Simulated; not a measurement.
The relaxed structure here is a generated cell of Si2W: the first start was made by placing the elements on the sites of a structure type, and the end was not matched to a known phase here, so it may be hypothetical. Known forms of Si2W include space group No. 139.

The end point of a relaxation of Si$_{2}$W. Space group P6mm (No. 183). All values below come from PBE (plane waves to 420 eV, PAW, scalar-relativistic).

```cif
data_Si2W
_chemical_formula_sum 'W1 Si2'
_space_group_name_H-M_alt 'P 1'
_space_group_IT_number 1
_cell_length_a 4.37966
_cell_length_b 4.37966
_cell_length_c 2.63337
_cell_angle_alpha 90.000
_cell_angle_beta 90.000
_cell_angle_gamma 120.000
loop_
_space_group_symop_operation_xyz
  'x, y, z'
loop_
_atom_site_label
_atom_site_type_symbol
_atom_site_fract_x
_atom_site_fract_y
_atom_site_fract_z
_atom_site_occupancy
W1 W 0.00000 0.00000 0.89188 1
Si1 Si 0.33333 0.66667 0.60303 1
Si2 Si 0.66667 0.33333 0.60303 1
```

| Property | Result |
|---|---|
| Volume per atom | 14.58 Å³ |
| Band gap | zero (metallic) |
| Density of states at the Fermi level | about 0.44 states/eV/atom (0.05 eV Fermi–Dirac broadening, 12×12×18 k-mesh) |
| Shortest distances | Si–Si 2.53 Å; W–W 2.63 Å; Si–W 2.64 Å |
| k-mesh | 12×12×18 |

No spin polarisation in the result.

The run could not lose the symmetry of its start, so the end can be a saddle point.

It was reached from a disturbed copy of a P6/mmm (No. 191) cell, against which it lies -0.06 eV/atom.
